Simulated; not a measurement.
# CsRb3C and its competing phases

Theory: DFT PBE, scalar-relativistic, plane waves, PAW. Settings: cutoff 420 eV, Γ-centred meshes spaced at most about 0.3 Å⁻¹, and about 0.25 Å⁻¹ or finer for metals (2π included), Gaussian smearing. Spin is collinear in cells that carry moments; the others ran without spin or lost their moments.

Energies over the elements count from the elements' standard structures at the same level, with no fitted energy shifts.

These are static total energies at zero pressure. In CsC8 P6/mmm an odd number of electrons in the primitive cell allows no gap without spin; a larger cell or a magnetic state could open one. The reference form of C is held partly by dispersion forces, which this level lacks. Another magnetic order may lie lower.

The competitors are the elements and 4 reference phases of this chemical system (from databases or known types, among them CsC8, CsRb, CsRb3), relaxed at the same level; some compounds that the Crystallography Open Database lists (CsC10) aren't among them, so the margin is a lower bound.

The candidate was reached from: BaIrO3 type (Pm-3m).

```cif
data_structure
_symmetry_space_group_name_H-M 'Pm-3m'
_symmetry_Int_Tables_number 221
_cell_length_a 6.7246
_cell_length_b 6.7246
_cell_length_c 6.7246
_cell_angle_alpha 90.000
_cell_angle_beta 90.000
_cell_angle_gamma 90.000
_cell_volume 304.09
loop_
_atom_site_label
_atom_site_type_symbol
_atom_site_symmetry_multiplicity
_atom_site_Wyckoff_symbol
_atom_site_fract_x
_atom_site_fract_y
_atom_site_fract_z
_atom_site_occupancy
Cs1 Cs 1 b 0.50000 0.50000 0.50000 1
Rb1 Rb 3 d 0.50000 0.00000 0.00000 1
C1 C 1 a 0.00000 0.00000 0.00000 1
```

Task: Is it stable, and against what?

Result: Not stable. Its formation energy is 0.918 eV/atom. The lowest competing mixture at this composition is this:

```csv
phase,space group,source,share of atoms,ΔE_f (eV/atom)
Cs,-,element,0.1750,-0.0025
Rb,-,element,0.6000,-0.0019
CsC8,P6/mmm (No. 191),Materials Project,0.2250,-0.052
```

The lowest database cells of Cs (-0.0025) and Rb (-0.0019) lie slightly below the reference, hence the non-zero entries.

The mixture lies at -0.013 eV/atom, and the candidate lies at least 0.93 eV/atom above it. The candidate matches no cell in the subsets of the Crystallography Open Database and the Materials Project at hand. The margin is far too high for a likely synthesis. It has the antiperovskite type. It carries parallel moments up to 1.9 μB.
